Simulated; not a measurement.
KNbO3:
```yaml
crystal:
  lattice:
    - [3.99622, 0.00000, 0.00000]
    - [0.00000, 3.99622, 0.00000]
    - [0.00000, 0.00000, 3.99622]
  atoms:
    - { symbol: K, position: [0.00000, 0.00000, 0.00000] }
    - { symbol: Nb, position: [0.50000, 0.50000, 0.50000] }
    - { symbol: O, position: [0.00000, 0.50000, 0.50000] }
    - { symbol: O, position: [0.50000, 0.50000, 0.00000] }
    - { symbol: O, position: [0.50000, 0.00000, 0.50000] }
```

Relaxed with r²SCAN.

Problem. Give the Bader charges and basin volumes of the independent atoms, plane-wave PAW r²SCAN.

Solution. 

```csv
atom,Bader charge (e),Bader volume (Å³)
K1,+0.84,15.6
Nb2,+2.89,8.9
O3,-1.24,13.1
```

Space group Pm-3m (cubic perovskite). This is a known high-temperature phase of the composition, computed here at zero pressure and temperature. The cell was relaxed with r²SCAN under the symmetry of its start. At this level the phase is dynamically unstable (imaginary phonons). No spin polarisation was allowed.

Potentials: the later of the program's two PAW sets.
